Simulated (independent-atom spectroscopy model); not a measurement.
## Data sheet for CuAsS from an independent-atom model

Density 4.877 g/cm³ (from a cell in the Crystallography Open Database); formula mass 171 g/mol; mass fractions Cu 37.3 %, As 43.9 %, S 18.8 %.

**Ion backscattering.** Simulated ion backscattering from a thin film (Rutherford cross sections with L'Ecuyer screening, mean atomic weights, no energy loss or resonances); ideal resolution, and atoms about as light as the ion give no peak.

Conditions: 3 MeV ⁷Li ions, scattering angle 150°.

```
energy (keV)  assignment  relative intensity  kinematic factor  cross section (b/sr)
        1307           S                22.0            0.4356                 0.349
        1983          Cu                76.8            0.6611                  1.22
        2113          As               100.0            0.7043                  1.59
```

**Neutron scattering length density.** Calculated from tabulated bound coherent scattering lengths (real part) and cross sections, with absorption scaled as 1/v; nuclear scattering only.

Wavelength 4 Å.

```
Scattering length density                                : 2.95 × 10⁻⁶ Å⁻²
Critical q                                               : 0.0122 Å⁻¹
Absorption coefficient                                   : 0.338 cm⁻¹
Incoherent coefficient                                   : 0.0106 cm⁻¹
N × coherent cross section (no crystal structure)        : 0.240 cm⁻¹
1/e length, absorption and incoherent                    : 28.7 mm
X-ray scattering length density at Cu Kα (rₑNΣf₁, Henke) : 36.6 × 10⁻⁶ Å⁻²
```
